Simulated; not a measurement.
Here is the system:

ZnO:
```
ZnO
1.0
    0.00000     2.13376     2.13376
    2.13376     0.00000     2.13376
    2.13376     2.13376     0.00000
O Zn
1 1
Direct
  0.00000   0.00000   0.00000
  0.50000   0.50000   0.50000
```

This is the r²SCAN-relaxed structure.

Problem. All from the unnamed program at the r²SCAN level (PAW), unless another level is named. Estimate the Poisson's ratio.

Solution. 0.33.

Problem. And the elastic constants (relaxed ions, GPa)?

Solution. C11 = 262, C12 = 159, C44 = 95.4.

Space group Fm-3m (rock salt). This is a known high-pressure phase of the composition, computed here at zero pressure and temperature. The cell was relaxed with r²SCAN under the symmetry of its start; of distortions, only those at the zone centre were tested. The volume moved by 16 % from the start of the relaxation.

Potentials: the later of the program's two PAW sets.
